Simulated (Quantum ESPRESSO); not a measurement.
Band energies of LaAlH6

```xyz
8
Lattice="3.2580 1.8810 2.0971 -3.2580 1.8810 2.0971 0.0000 -3.7620 2.0971" Properties=species:S:1:pos:R:3 pbc="T T T"
H      2.1116     1.2191     3.1952
H     -2.1116    -1.2191     3.0962
H     -2.1116     1.2191     3.1952
H      2.1116    -1.2191     3.0962
H      0.0000    -2.4382     3.1952
H      0.0000     2.4382     3.0962
Al     0.0000     0.0000     0.0000
La     0.0000     0.0000     3.1457
```

PBEsol (pw.x of Quantum ESPRESSO, ONCV potentials, scalar-relativistic); path ΓPZQΓFP1Q1LZ; energies in eV from the valence-band maximum.

| k (1/Å) | point | band 6 | band 7 | band 8 | band 9 | band 10 | band 11 | band 12 | band 13 |
|---|---|---|---|---|---|---|---|---|---|
| 0.00 | Γ | -2.28 | -2.28 | -1.78 | -1.78 | -1.67 | 2.30 | 3.47 | 3.56 |
| 0.39 |  | -2.78 | -2.67 | -2.44 | -1.77 | -0.99 | 3.14 | 3.28 | 3.35 |
| 0.77 |  | -3.49 | -2.87 | -2.80 | -1.76 | -1.14 | 2.90 | 3.42 | 3.64 |
| 1.16 | P | -3.66 | -3.32 | -3.32 | -1.40 | -1.40 | 3.08 | 3.61 | 3.65 |
| 1.16 | Z | -4.25 | -3.39 | -3.39 | -1.38 | -1.38 | 3.11 | 3.64 | 3.70 |
| 1.52 |  | -3.70 | -3.33 | -2.66 | -1.88 | -1.08 | 2.96 | 3.47 | 3.53 |
| 1.88 |  | -3.57 | -3.28 | -2.51 | -1.25 | -0.61 | 2.53 | 3.25 | 3.27 |
| 2.25 |  | -3.37 | -3.23 | -2.59 | -1.64 | -1.03 | 3.17 | 3.42 | 3.47 |
| 2.43 | Q | -3.18 | -3.18 | -3.13 | -1.37 | -1.37 | 3.07 | 3.60 | 3.62 |
| 2.62 |  | -3.27 | -3.14 | -3.14 | -1.07 | -1.07 | 3.41 | 3.42 | 3.58 |
| 3.18 |  | -3.02 | -3.02 | -2.96 | -0.60 | -0.60 | 2.68 | 3.48 | 3.49 |
| 3.55 | Γ | -2.28 | -2.28 | -1.78 | -1.78 | -1.67 | 2.30 | 3.47 | 3.56 |
| 3.94 |  | -2.99 | -2.65 | -2.17 | -1.86 | -0.83 | 2.73 | 3.41 | 3.44 |
| 4.32 |  | -3.56 | -2.90 | -2.56 | -1.54 | -0.47 | 2.45 | 3.26 | 3.27 |
| 4.51 | F | -3.27 | -2.94 | -2.93 | -1.33 | -0.66 | 2.38 | 3.27 | 3.29 |
| 4.83 |  | -3.31 | -3.29 | -2.33 | -2.13 | -0.99 | 3.12 | 3.36 | 3.48 |
| 5.15 | P1 | -3.66 | -3.32 | -3.32 | -1.40 | -1.40 | 3.08 | 3.61 | 3.66 |
| 5.15 | Q1 | -3.18 | -3.18 | -3.13 | -1.37 | -1.37 | 3.07 | 3.57 | 3.63 |
| 5.32 |  | -3.46 | -3.03 | -2.86 | -1.37 | -1.08 | 3.20 | 3.44 | 3.60 |
| 5.65 |  | -4.51 | -2.90 | -2.64 | -0.85 | -0.34 | 3.07 | 3.34 | 3.52 |
| 5.99 | L | -5.06 | -2.89 | -2.78 | -0.35 | 0.00 | 3.08 | 3.22 | 3.44 |
| 6.11 |  | -4.98 | -2.86 | -2.84 | -0.46 | -0.02 | 3.11 | 3.13 | 3.40 |
| 6.35 |  | -4.45 | -3.24 | -2.66 | -1.17 | -0.33 | 2.77 | 3.19 | 3.53 |
| 6.59 |  | -4.02 | -3.43 | -2.66 | -1.73 | -1.08 | 2.78 | 3.47 | 3.66 |
| 6.95 | Z | -4.25 | -3.39 | -3.39 | -1.38 | -1.38 | 3.11 | 3.69 | 3.70 |

The PBEsol gap is indirect, 2.30 eV, from L to Γ; the smallest direct gap is 2.92 eV.

The 4f states are in the valence at their DFT position.

Geometry of the Materials Project entry, not relaxed at this level.

The structure is a Materials Project entry; no match was found in the copy of COD used, and its stability was not checked.
